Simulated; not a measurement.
A scan (energy against volume; even scaling of the relaxed cell, symmetry kept) gave these values. Level of theory: r2SCAN (plane waves to 500 eV, PAW, scalar-relativistic).

The bulk modulus B₀ (third-order Birch-Murnaghan fit) is 20.7 GPa. The pressure derivative B₀′ (fit) is 4.3 and the equilibrium volume of the fit comes out as 32.14 Å³/atom.

Question: Of these crystals, all scanned alike, which one is it?
(A) hypothetical BiB (zinc blende)
(B) ZrO₂ (fluorite)
(C) Na₂Te (anti-fluorite)
(D) LiH (rock salt)

Answer: C, Na₂Te (anti-fluorite). The others have, for the bulk modulus: LiH 36.2 GPa, ZrO2 257 GPa, BiB 79.5 GPa

All were relaxed with their symmetry unable to fall. BiB was placed on the zincblende prototype; in this space group it isn't among the measured cells at hand, so it is a hypothetical phase, unless it forms under other conditions. Spin-orbit coupling is left out. This is a high-temperature form of ZrO2. ZrO2 is run without spin polarisation.

(A scan under strain: stresses follow from slopes of the energy per volume, elastic moduli from its curvatures.)
